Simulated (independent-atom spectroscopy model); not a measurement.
## Nd₃Se₄: ion backscattering

Material: Nd₃Se₄, density 6.961 g/cm³ (from a DFT-relaxed cell). Simulated ion backscattering from a thin film (Rutherford cross sections with L'Ecuyer screening, mean atomic weights, no energy loss or resonances); ideal resolution, and atoms about as light as the ion give no peak.

Conditions: 2 MeV ⁴He ions, scattering angle 120°.

| energy (keV) | assignment | relative intensity | kinematic factor | cross section (b/sr) |
| --- | --- | --- | --- | --- |
| 1718 | Se | 43.0 | 0.8588 | 2.64 |
| 1840 | Nd | 100.0 | 0.9201 | 8.19 |

Question: How do the shares of the listed intensity compare with the atomic fractions?

Answer: Nd: 69.9 % of the intensity, 42.9 % of the atoms; Se: 30.1 % of the intensity, 57.1 % of the atoms. The Rutherford cross section grows roughly as Z².
